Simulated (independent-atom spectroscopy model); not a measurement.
Calculated for a thin film: kinematic factor at the mean atomic weight, Rutherford cross section in the laboratory frame with L'Ecuyer screening, area = atoms × cross section. Energy loss, isotope splitting and nuclear resonances are left out, resolution is ideal, and atoms about as light as the ion give no peak. Conditions: 3 MeV ⁷Li ions, scattering angle 160°.

Q: Which composition gives this spectrum?

```csv
energy (keV),relative intensity
482,20.9
1692,75.5
1951,100.0
```

In this model the signal per atom, relative to the largest, is 0.0522 for the peak at 482, 0.566 for the peak at 1692, 1.00 for the peak at 1951.

A. TiCu₃O₄
B. Ti₄Cu₂O
C. Ti₃Cu₃O
D. Ti₄Cu₃O₁₂

A: D. Assignments: 482 O, 1692 Ti, 1951 Cu. Intensity over signal per atom gives O 20.9/0.0522 ≈ 400, Ti 75.5/0.566 ≈ 130, Cu 100.0/1.00 ≈ 100, in the ratio 12 : 4 : 3.
